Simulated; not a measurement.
WC (rock salt, Fm-3m), a = b = c = 4.3655 Å, α = β = γ = 90.00°; the cell used has 2 atoms.

Relaxed with r²SCAN.

**Question.** Decompose the optical modes at the zone centre into irreducible representations, and say which are infrared and Raman allowed.

**Answer.** Point group m-3m: Γ_opt = T1u. Infrared: T1u. Raman: none.

**Question.** Assign frequencies (DFPT, r²SCAN in a plane-wave PAW code).

**Answer.** T1u 372 cm⁻¹.

The first step of the workflow began from a Materials Project structure, measured or hypothetical; the Crystallography Open Database copy checked does not list it. It is not the phase usual at ambient conditions (space group No. 187). The cell was relaxed with r²SCAN under the symmetry of its start; whether a distortion lowers the energy is not shown. The run is not spin-polarised. Its formation energy is positive at this level, so the cell may be metastable or incomplete. As this level gives no gap, phonon frequencies hold no LO–TO term and depend on the k-mesh and smearing (Fermi–Dirac, 0.1 eV here). Scalar-relativistic: spin–orbit coupling is off unless named, which matters more the heavier the elements.

Potentials: the earlier of the program's two PAW sets.
